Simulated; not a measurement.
La₂SeO₂ (space group P-3m1)

```
La2SeO2
1.0
    4.09304     0.00000     0.00000
   -2.04652     3.54468     0.00000
    0.00000     0.00000     7.17145
La Se O
2 1 2
Cartesian
  2.04652   1.18156   5.10268
  0.00000   2.36312   2.06877
  0.00000   0.00000   0.00000
  2.04652   1.18156   2.69902
  0.00000   2.36312   4.47243
```

This relaxed cell (volume V₀) is scaled evenly in all directions, its shape held. The atoms relax within the cell's symmetry.

Level of theory: r2SCAN (plane waves to 500 eV, PAW, scalar-relativistic). k mesh 9×9×5 (Γ-centred), Fermi-Dirac smearing 0.05 eV. E stands for the smeared free energy. Compression counts positive. With the shape held, the modulus is that of even scaling; a crystal free to change shape is softer. La2SeO2 is run without spin polarisation. La2SeO2 was relaxed with its symmetry unable to fall. The zero of ΔE is the relaxed starting cell.

| V (Å³/atom) | ΔE (meV/atom) |
|---|---|
| 18.728 | 77.0 |
| 19.249 | 41.2 |
| 19.769 | 17.4 |
| 20.289 | withheld |
| 20.809 | 0.0 |
| 21.330 | 3.8 |
| 21.850 | 14.4 |
| 22.370 | 31.0 |
| 22.890 | 52.6 |

### Question
Fit a third-order Birch-Murnaghan form (E₀, V₀, B₀, B₀′ free) to the given rows and predict ΔE at V = 20.289.

### Answer
Least squares on the 8 given rows: ΔE = E₀ + (9V₀B₀/16)·y²·[2 + (B₀′ − 4)y], y = (V₀/V)^(2/3) − 1, with V₀ = 20.810 Å³/atom, B₀ = 97.04 GPa (160.2 GPa = 1 eV/Å³; the term in eV is multiplied by 1000), B₀′ = 4.67, E₀ = 0.04 meV/atom; root-mean-square residual 0.04 meV/atom. At 20.289 the fit gives 4.2 meV/atom; the calculation gives 4.1 meV/atom, so the interpolation is off by 0.1 (+2.4 %). For the pressure the fit gives 2.6 GPa against the computed 2.6 GPa.

(Under strain, the slope of the energy per volume gives the stress and its curvature an elastic modulus.)
